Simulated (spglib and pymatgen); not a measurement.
**ZrAu2 in I4/mmm**

Space group I4/mmm (No. 139); a = 3.570 Å, b = 3.570 Å, c = 8.831 Å, α = 90.00°, β = 90.00°, γ = 90.00°

```csv
atom,site,symmetry,x,y,z
Zr,2a,4/mmm,0.0000,0.0000,0.0000
Au,4e,4mm,0.0000,0.0000,0.3317
```

Q: What layers does a cut along (101) meet, and what is the surface unit cell?

A: Surface mesh 3.570 Å × 5.086 Å, angle 110.5°, area 17.00 Å². The stacking repeats (up to a lateral shift) every 3.310 Å. Layers (atoms within 0.1 Å grouped), per mesh:

```
layer  height (Å)  atoms  gap to next (Å)
-----  ----------  -----  ---------------
1            0.00     Au             1.10
2            1.10     Zr             1.10
3            2.20     Au             1.11
```

Structure: Materials Project mp-1018103, relaxed with DFT. Analysis: spglib and pymatgen, 0.01 Å.
